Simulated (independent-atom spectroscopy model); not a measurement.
Simulated ion backscattering from a thin film (Rutherford cross sections with L'Ecuyer screening, mean atomic weights, no energy loss or resonances); ideal resolution, and atoms about as light as the ion give no peak. Conditions: 0.3 MeV ¹H ions, scattering angle 150°.

Q: Which composition gives this spectrum?

```tsv
energy (keV)	relative intensity
211.7	0.83
289.2	100.0
292.3	58.5
```

In this model the signal per atom, relative to the largest, is 0.00710 for the peak at 211.7, 0.570 for the peak at 289.2, 1.00 for the peak at 292.3.

A. NdBRh₃
B. NdB₂Rh₃
C. Nd₂B₃Rh₄
D. NdB₄Rh₄

A: B. Assignments: 211.7 B, 289.2 Rh, 292.3 Nd. Intensity over signal per atom gives B 0.83/0.00710 ≈ 120, Rh 100.0/0.570 ≈ 180, Nd 58.5/1.00 ≈ 59, in the ratio 2 : 3 : 1.
